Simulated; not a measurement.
The start is a database structure of LiNbSe2 (Materials Project). The structure is fully relaxed (lattice and positions, P = 0) with PBE (plane waves to 420 eV, PAW, scalar-relativistic). The first steps use a coarse 8×8×2 k-mesh.

The start:
```
CELL_PARAMETERS angstrom
      3.53331     0.00000     0.00000
     -1.76666     3.05994     0.00000
      0.00000     0.00000    13.54232
ATOMIC_POSITIONS crystal
  Li 0.00000 0.00000 0.00000
  Li 0.00000 0.00000 0.50000
  Nb 0.00000 0.00000 0.25000
  Nb 0.00000 0.00000 0.75000
  Se 0.33333 0.66667 0.12695
  Se 0.66667 0.33333 0.87305
  Se 0.66667 0.33333 0.62695
  Se 0.33333 0.66667 0.37305
```

Problem. What is the largest force in the starting geometry, and on which atom (counted from 1)?

Solution. 0.06 eV/Å, on Se5, Se6, Se7, Se8 (atoms numbered as listed).

Problem. How much energy is released per atom?

Solution. Under 0.01 eV/atom.

Problem. How do the shortest distances between atoms change?

Solution. The closest pairs of elements (up to four, under 3.6 Å), start → end: Nb–Se 2.63 → 2.63 Å; Li–Se 2.67 → 2.68 Å; Se–Se 3.33 → 3.33 Å; Li–Nb 3.39 → 3.40 Å.

Problem. Give the final cell and atomic positions.

Solution. 
```cif
data_Li2Nb2Se4
_chemical_formula_sum 'Li2 Nb2 Se4'
_space_group_name_H-M_alt 'P63/mmc'
_space_group_IT_number 194
_space_group_name_Hall '-P 6c 2c'
_cell_length_a 3.52933
_cell_length_b 3.52933
_cell_length_c 13.60843
_cell_angle_alpha 90.000
_cell_angle_beta 90.000
_cell_angle_gamma 120.000
loop_
_atom_site_label
_atom_site_type_symbol
_atom_site_symmetry_multiplicity
_atom_site_Wyckoff_symbol
_atom_site_fract_x
_atom_site_fract_y
_atom_site_fract_z
_atom_site_occupancy
Li1 Li 2 a 0.00000 0.00000 0.00000 1
Nb1 Nb 2 b 0.00000 0.00000 0.25000 1
Se1 Se 4 f 0.33333 0.66667 0.12765 1
```

The space group stays P6₃/mmc (No. 194) (the run could not lower it), with 8 atoms in the primitive cell. Final values are on a 11×11×3 k-mesh of the relaxed cell. No spin polarisation in the result.

The run could not lose the symmetry of its start.

The relaxation started from an entry of Materials Project.
